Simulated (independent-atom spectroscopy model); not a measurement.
## Electron backscattering and penetration of Ba₂Ca₂Cu₃HgO₈

Material: Ba₂Ca₂Cu₃HgO₈, density 5.895 g/cm³ (from a DFT-relaxed cell). Monte Carlo simulation with 6000 electron tracks, free-atom Dirac elastic cross sections and the Joy-Luo stopping power; no straggling, secondaries or channelling.

Beam tilt 30° from the normal.

```
beam (keV)  backscatter coefficient  mean exit energy / beam energy  depth holding 99 % of tracks (nm)  median deposition depth (nm)  radius holding 90 % of exits (nm)
        10                     0.37                            0.73                                510                           150                                280
        15                     0.40                            0.73                                970                           280                                550
        30                     0.39                            0.75                               3000                           880                               1700
```

Run: 1.9 s of CPU time on 1 thread of Intel(R) Xeon(R) Processor @ 2.60GHz (shared host), peak memory 0.87 GiB.
